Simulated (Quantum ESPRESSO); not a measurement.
# Moving one atom in Si4AlGe2P

Calculated results; nothing here was measured. They come from pw.x of Quantum ESPRESSO 7.5, a plane-wave density functional program, with PseudoDojo standard norm-conserving files (v0.5 for PBE, v0.4.1 for LDA and PBEsol). The cells are made up: elements, strain and atom displacements were drawn at random, and nothing was relaxed. There is no spin polarisation, spin-orbit coupling or dispersion term.

The cell has 8 sites of a zincblende or diamond lattice. Sites 1 to 4 hold Si Al Si Ge; sites 5 to 8 hold Si Ge P Si. Cell vectors in Å: (5.865, -0.047, 0.029); (-0.047, 5.869, 0.001); (0.029, 0.001, 5.707). Settings: PBE, cutoff 1061 eV, 6 x 6 x 6 k mesh shifted by half a step, Fermi-Dirac smearing of 0.1 eV.

Each run shifts the Ge atom on site 4 along z and leaves all else fixed. Site 8 is one of its nearest neighbours. E is the free energy of the cell above the lowest run shown.

```
run  shift (Å)  Fz on site 4 (eV/Å)  Fz on site 8 (eV/Å)  P (GPa)  E (meV)
  1    -0.0961                1.040               -0.053    -7.11     63.1
  3     0.0007                0.213                0.154    -7.16      2.3
  4     0.0346               -0.077                0.231    -7.15      0.0
  5     0.0650               -0.335                0.303    -7.13      6.3
  6     0.0800               -0.461                0.339    -7.12     12.2
  7     0.0919               -0.561                0.367    -7.11     18.3
  2    -0.0387                    ?                    ?        ?        ?
```

A rerun of one of these cells at 1347 eV and k mesh 8 x 8 x 8 moved values by no more than 0.002 eV in the cell's energy, 0.02 GPa in stress and 0.006 eV/Å in force.

## Worked fit

A parabola through the six runs shown gives Fz on site 4 = 0.218 - 8.52 u + 0.4 u² eV/Å, with u in Å and a scatter of 0.001 eV/Å. Minus the slope, 8.52 ± 0.06 eV/Å², is this atom's force constant along z at u = 0, with its periodic images moving too. The fitted force vanishes at u = 0.026 Å, where the energy should be lowest along this line. The error is the larger of the fit's own and the change that a cubic makes, rounded up.

## Withheld run

Question: what Fz on site 4 should run 2 give?

The fit gives 0.548 eV/Å. The calculation gave 0.551 eV/Å.

| run | shift (Å) | Fz on site 4 (eV/Å) | Fz on site 8 (eV/Å) | P (GPa) | E (meV) |
| --- | --- | --- | --- | --- | --- |
| 2 | -0.0387 | 0.551 | 0.066 | -7.15 | 17.4 |